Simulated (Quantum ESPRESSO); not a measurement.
```xyz
10
Lattice="4.6149 -1.9103 0.0000 4.6149 1.9103 0.0000 -0.8880 0.0000 5.1153" Properties=species:S:1:pos:R:3 pbc="T T T"
Li     0.8166    -0.2597     1.8880
Li     7.5253    -0.2597     3.2273
Be     1.2967    -0.4643     4.3494
Be     7.0451    -0.4643     0.7659
H      0.0730    -0.2428     3.7009
H      8.2689    -0.2428     1.4144
H      2.3703    -0.2199     3.4390
H      5.9715    -0.2199     1.6763
H      2.3274     0.0102     0.5827
H      6.0145     0.0102     4.5326
```
The cell was made here from a computed Materials Project entry: strained by -2 % along the unique axis and by +1 % across it, atoms relaxed (PBE without dispersion, pw.x of a modified build of Quantum ESPRESSO, symmetry kept). The parent is LiBeH3 in C2; whether this form has been observed was not checked. Stability against distortions was not tested.

A lattice sum over point charges, one formal value an element (Li +1, Be +2, H -1), with no Sternheimer factor, costs far less than a self-consistent run. Taken along the main axis of each site's self-consistent tensor, it gives:

```
site              V along that axis, point charges (a.u.)
----------------  ---------------------------------------
Be (atoms 3, 4)                                     0.040
H1 (atoms 5, 6)                                     0.210
H2 (atoms 7, 8)                                     0.148
H3 (atoms 9, 10)                                    0.191
```

### Question
How do the values of PBE PAW (JTH datasets; density from pw.x of Quantum ESPRESSO, gradients reconstructed from it by a script) compare?

### Answer
| site | Vzz, PAW (a.u.) | PAW over point charges |
|---|---|---|
| Be | 0.046 | 1.1 |
| H1 | 0.117 | 0.6 |
| H2 | 0.078 | 0.5 |
| H3 | 0.110 | 0.6 |
  Cores are frozen. Against all-electron runs on small test molecules, this scheme's |Vzz| missed by −3 to +1 % on H. Be had no test against all-electron runs.
